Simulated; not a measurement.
Polymorphs of MnNi, each relaxed with PBEsol in a plane-wave PAW code:

A: CsCl type (Pm-3m)
a = 2.8682 Å, b = 2.8682 Å, c = 2.8682 Å, α = 90.00°, β = 90.00°, γ = 90.00°

```json
[
 {"atom": "Mn", "site": "1a", "symmetry": "m-3m", "x": "0.0000", "y": "0.0000", "z": "0.0000"},
 {"atom": "Ni", "site": "1b", "symmetry": "m-3m", "x": "0.5000", "y": "0.5000", "z": "0.5000"}
]
```

B: L1₀ or tetragonal B2 (P4/mmm)
a = 2.4943 Å, b = 2.4943 Å, c = 3.5504 Å, α = 90.00°, β = 90.00°, γ = 90.00°

| atom | site | symmetry | x | y | z |
|---|---|---|---|---|---|
| Mn | 1a | 4/mmm | 0.0000 | 0.0000 | 0.0000 |
| Ni | 1d | 4/mmm | 0.5000 | 0.5000 | 0.5000 |

### Question
Put the candidates in order of energy per atom at 0 K, lowest first, for PBEsol.

### Answer
B (+0 meV/atom), A (+191 meV/atom)

Spin orders computed, not proven ground states: A ferromagnetic; B antiferromagnetic. Relaxed far from the usual cell of the phase: B. Standing as an ambient phase not checked: A. All cells were relaxed under the symmetry of their starts (and spin orders); stability against distortions was not tested throughout.

Energies hold the estimated change up to a 700 eV cutoff; steps of a few meV lie near the error of the meshes.

Potentials: the later of the program's two PAW sets.
